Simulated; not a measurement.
TaC:
```yaml
crystal:
  lattice:
    - [0.00000, 2.39531, 2.39531]
    - [2.39531, 0.00000, 2.39531]
    - [2.39531, 2.39531, 0.00000]
  atoms:
    - { symbol: Ta, position: [0.00000, 0.00000, 0.00000] }
    - { symbol: C, position: [0.25000, 0.25000, 0.25000] }
```

Relaxed with PBEsol. Special points in fractions of this cell's reciprocal vectors: Γ (0.000, 0.000, 0.000); X (0.500, 0.000, 0.500); U (0.625, 0.250, 0.625); K (0.375, 0.375, 0.750); L (0.500, 0.500, 0.500); W (0.500, 0.250, 0.750).

**Question.** List the band energies nearest the Fermi level at these points for PBEsol in a plane-wave PAW code.

**Answer.** In eV from the Fermi level; about four levels below and three above (degenerate sets whole), none deeper than 8.9 eV; points with the same levels are listed once.

```tsv
k	below	above
Γ	-4.52 -4.52 -4.52	1.37 1.37 2.78
X	-6.37 -1.74 -1.74 -1.23	2.86 3.06 4.02 4.02
U	-5.51 -2.75 -2.42 -1.32	1.89 2.81 5.65
L	-4.73 -3.84 -3.84	2.24 2.24 2.28
W	-4.96 -3.83 -1.94 -1.29	1.49 3.07 4.86
```

Space group F-43m (zinc blende). The start of the workflow was typed in or built on a structure type; neither database checked (COD, Materials Project) lists it. It is not the phase usual at ambient conditions (space group No. 225). Symmetry was held in the PBEsol relaxation; of distortions, only those at the zone centre were tested. The run is not spin-polarised. Scalar-relativistic: spin–orbit coupling is off unless named, which matters more the heavier the elements.

Potentials: the earlier of the program's two PAW sets. The files were generated under PBE; for other functionals the program regenerates the frozen cores, and for LDA and PBEsol the local potential too.
